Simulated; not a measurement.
**Ge, one geometry under several settings**

The cell: Ge in a typed cell, space group Fd-3m, 2 atoms, 23.91 Å³ an atom.

Lattice vectors (Å):
```
0.0000 2.8810 2.8810
2.8810 0.0000 2.8810
2.8810 2.8810 0.0000
```

| atom | x | y | z (fractional) |
| --- | --- | --- | --- |
| Ge1 | 0.0000 | 0.0000 | 0.0000 |
| Ge2 | 0.2500 | 0.2500 | 0.2500 |

Method: PBE, scalar-relativistic, point nuclei, basis target 0.25 meV an atom; all-electron full-potential LAPW. Sampling: 8×8×8 Γ-centred k-points, Fermi–Dirac smearing of 0.0612 eV. No spin polarisation. Atoms are numbered as listed.

All forces vanish by symmetry or stay under 0.004 eV/Å.

Pressure 0.00 GPa; stress xx yy zz yz xz xy (GPa, compression positive): 0.00 0.00 0.00 0.00 0.00 0.00.

Task: Switch to Dirac core shells (Ge 2p), geometry and mesh held. What moves?

Result: The pressure stays at 0.00 GPa.

Timing: of two timed runs behind this (PBE single point; inputs of 2 atoms), the shorter took 9 s of wall time and the longer 10 s, on one thread (processor not recorded). The hosts were shared, so the times are rough. The program was a development build.
